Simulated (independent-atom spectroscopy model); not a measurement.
X-ray reflectivity of Ag / GaAs

Simulated: specular X-ray reflectivity by Parratt recursion with Névot-Croce roughness and Henke factors; no beam divergence or background; θ is the grazing angle of incidence, not 2θ. Photon energy 10000 eV; layers from the top.

```
layer  density (g/cm³)  thickness (nm)  roughness of its top (nm)
   Ag            10.38            2.78                       0.93
 GaAs             5.32       substrate                       0.51
```

(θ (°), log₁₀ R): (0.100, -0.02), (0.150, -0.03), (0.200, -0.05), (0.250, -0.28), (0.300, -0.70), (0.350, -0.95), (0.400, -1.16), (0.450, -1.35), (0.500, -1.53), (0.550, -1.71), (0.600, -1.90), (0.650, -2.08), (0.700, -2.27), (0.750, -2.46), (0.800, -2.66), (0.850, -2.88), (0.900, -3.10), (0.950, -3.33), (1.000, -3.58), (1.050, -3.85), (1.100, -4.13), (1.150, -4.41), (1.200, -4.68), (1.250, -4.89), (1.300, -5.02), (1.350, -5.08), (1.400, -5.10), (1.450, -5.13), (1.500, -5.16), (1.550, -5.21), (1.600, -5.28), (1.650, -5.36), (1.700, -5.44), (1.750, -5.54), (1.800, -5.65), (1.850, -5.76), (1.900, -5.88), (1.950, -6.00), (2.000, -6.13), (2.050, -6.25), (2.100, -6.37), (2.150, -6.50), (2.200, -6.62), (2.250, -6.75), (2.300, -6.87), (2.350, -6.99), (2.400, -7.11), (2.450, -7.23), (2.500, -7.36), (2.550, -7.48), (2.600, -7.60), (2.650, -7.73), (2.700, -7.86), (2.750, -7.98), (2.800, -8.11), (2.850, -8.24), (2.900, -8.37), (2.950, -8.51), (3.000, -8.64), (3.050, -8.78)

The reflectivity stays below one half from 0.3° on. Away from its ends the grid shows no minima deeper than 0.02 in log₁₀ R, and log₁₀ R is -8.8 at 3.05°.
